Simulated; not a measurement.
# Is this B4PdRu2 stable against decomposition?

Theory: DFT PBE, scalar-relativistic, plane waves, PAW. All cells share a 420 eV cutoff and Γ-centred k meshes spaced about 0.3 Å⁻¹ or finer (0.25 for metals, 2π included). No spin polarisation.

Energies over the elements count from the elements' standard structures at the same level, with no fitted energy shifts.

All energies are static (0 K, no zero-point motion).

The competitors are the elements and 12 reference phases of this chemical system (from databases or known types, among them B2Pd5, B2Ru, B3Pd16, B3Ru2, B3Ru7, B8Ru11, BPd2, BPd3), relaxed at the same level; other known phases may be missing.

The candidate was reached from: a cell proposed by chemical analogy.

```cif
data_structure
_symmetry_space_group_name_H-M 'P3m1'
_symmetry_Int_Tables_number 156
_cell_length_a 2.8941
_cell_length_b 2.8941
_cell_length_c 9.6098
_cell_angle_alpha 90.000
_cell_angle_beta 90.000
_cell_angle_gamma 120.000
_cell_volume 69.71
loop_
_atom_site_label
_atom_site_type_symbol
_atom_site_symmetry_multiplicity
_atom_site_Wyckoff_symbol
_atom_site_fract_x
_atom_site_fract_y
_atom_site_fract_z
_atom_site_occupancy
B1 B 1 b 0.33333 0.66667 0.54233 1
B2 B 1 c 0.66667 0.33333 0.61061 1
B3 B 1 c 0.66667 0.33333 0.15319 1
B4 B 1 b 0.33333 0.66667 0.23312 1
Ru1 Ru 1 c 0.66667 0.33333 0.38335 1
Ru2 Ru 1 b 0.33333 0.66667 0.01510 1
Pd1 Pd 1 a 0.00000 0.00000 0.76530 1
```

Question: Where does it stand against these competitors?

Answer: Not stable. Its formation energy is -0.099 eV/atom. The lowest competing mixture at this composition is this:

| phase | space group | source | share of atoms | ΔE_f (eV/atom) |
| --- | --- | --- | --- | --- |
| BPd2 | Pnnm (No. 58) | COD | 0.2143 | -0.275 |
| B3Ru2 | P6_3/mmc (No. 194) | COD | 0.3571 | -0.330 |
| B2Ru | Pmmn (No. 59) | Materials Project | 0.4286 | -0.288 |

The mixture lies at -0.300 eV/atom, and the candidate lies 0.20 eV/atom above it. The candidate matches no cell in the subsets of the Crystallography Open Database and the Materials Project at hand. The margin is far too high for a likely synthesis. It holds B–B nets (shortest 1.80 Å).
